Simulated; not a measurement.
**Scan of one atom of the cell for Hf2Ge (space group I4/mcm)**

Hf2Ge (space group I4/mcm)

```
CELL_PARAMETERS angstrom
     -3.30044     3.30044     2.64334
      3.30044    -3.30044     2.64334
      3.30044     3.30044    -2.64334
ATOMIC_POSITIONS crystal
  Hf 0.84469 0.65531 0.50000
  Hf 0.15531 0.34469 0.50000
  Hf 0.65531 0.15531 0.81061
  Hf 0.34469 0.84469 0.18939
  Ge 0.75000 0.75000 0.00000
  Ge 0.25000 0.25000 0.00000
```

Scan: atom 6 (Ge, nearest neighbour Ge at 2.643 Å; its periodic images, 5.3 Å or more away, move with it) is displaced along Cartesian z, direction (0.000, 0.000, 1.000) in Cartesian axes, by s. The other atoms stay.

Calculation: r2SCAN (plane waves to 500 eV, PAW, scalar-relativistic). k mesh 9×9×9 (Γ-centred), Fermi-Dirac smearing 0.05 eV. E stands for the smeared free energy. Stress and pressure are positive under compression. With partly filled bands, energies and forces of such displacements shift with the k mesh and the smearing. F∥ is the force on the atom along that direction. Hf2Ge is run without spin polarisation. Hf2Ge was relaxed with its symmetry unable to fall. Spin-orbit coupling is left out, though Hf is heavy. This structure of Hf2Ge comes from the Materials Project and wasn't matched to a measured cell, so whether it has been observed is unchecked. The zero of ΔE is the undisplaced structure.

```tsv
s (Å)	ΔE (meV/cell)	F∥ (eV/Å)	P (GPa)
-0.260	361	2.880	1.4
-0.208	228	2.244	0.9
-0.156	127	1.651	0.5
-0.104	56	1.085	0.2
-0.052	14	0.538	0.1
0.000	0	0.000	0.0
0.052	14	-0.538	0.1
0.104	56	-1.085	0.2
0.156	127	-1.651	0.5
0.208	228	-2.244	0.9
0.260	361	-2.880	1.4
```

Derived quantities:

The energy at s = 0.260 Å is 361 meV/cell and the force along the line at s = -0.260 Å comes out as 2.88 eV/Å. The force constant k = d²E/ds² at s = 0 (finite differences) comes out as 10.3 eV/Å². Symmetry of the curve: even: the same for both signs. Shape of the curve: a single well with its minimum at or next to zero displacement. Harmonic estimate at the end of the scan: ½ks² = 349 meV/cell against the computed 361 meV/cell, so the well is close to harmonic there.

(For displaced atoms, the force is minus the slope of the energy, and its curvature is a force constant, which sets phonon frequencies.)
